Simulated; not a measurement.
A generated cell, not matched to a known phase here, of NaHg$_{2}$: Fd-3m, origin choice 1 (No. 227), cF24, cubic Laves (MgCu2 type); a = 8.532 Å, b = 8.532 Å, c = 8.532 Å, α = 90.00°, β = 90.00°, γ = 90.00°; Na 8b (0.500, 0.500, 0.500); Hg 16c (0.125, 0.125, 0.125). The numbers are results of r2SCAN (plane waves to 500 eV, PAW, scalar-relativistic), not measurements. Element references, the lowest calculated here: Hg (P6₃/mmc, a model hcp form; real mercury is liquid at ambient conditions and freezes to a rhombohedral solid), Na (P6₃/mmc, not the ambient form).

Total energies (eV/atom, σ → 0; comparable only within this code, potentials and settings):

```
phase          E (eV/atom)
-------------  -----------
NaHg2 (Fd-3m)    -9714.921
Hg (P6₃/mmc)    -13827.824
Na (P6₃/mmc)     -1488.615
```

What is the formation energy of this Fd-3m form of NaHg2 from the elements?

E_f = -9714.921 − [1 × (-1488.615) + 2 × (-13827.824)] / 3 = -0.17 eV/atom (-0.5 eV per formula unit).

A lower structure of this composition may exist.

Static energies, no anion corrections, no zero-point energy. Values are rounded to 0.01 eV/atom. Not shown to be the ambient phase of their composition (a lower form may be missing, and a cell relaxed within its start's symmetry can be a saddle point): NaHg2 (Fd-3m). Spin-orbit coupling is missing from these energies, which matters for elements this heavy. The compounds carry no spin polarisation.
